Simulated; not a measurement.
Crystals of one structure type (wurtzite) and one family of elements, relaxed and computed with LDA in a plane-wave PAW code.

```csv
crystal,V (Å³/atom),K_Hill (GPa)
BN,5.76,402
GaN,11.05,203
BP,11.32,176
BAs,13.23,147
AlP,20.05,90.0
GaAs,21.97,74.2
AlAs,22.29,?
```

Q: Fit a straight line to ln K against ln V and predict the withheld value.

A: Least squares on the 6 shown rows: ln K = -1.25 × ln V + (8.223), with a scatter of 5 %. For AlAs this gives 76.9. The run itself gave 75.5, within the scatter.

Not the usual ambient phase: BN, wurtzite; BP, wurtzite; BAs, wurtzite; AlP, wurtzite; GaAs, wurtzite; AlAs, wurtzite. All cells were relaxed under the symmetry of their starts (and spin orders); stability against distortions was not tested throughout. Spin–orbit coupling is left out wherever it is not named.

Potentials: the later of the program's two PAW sets.
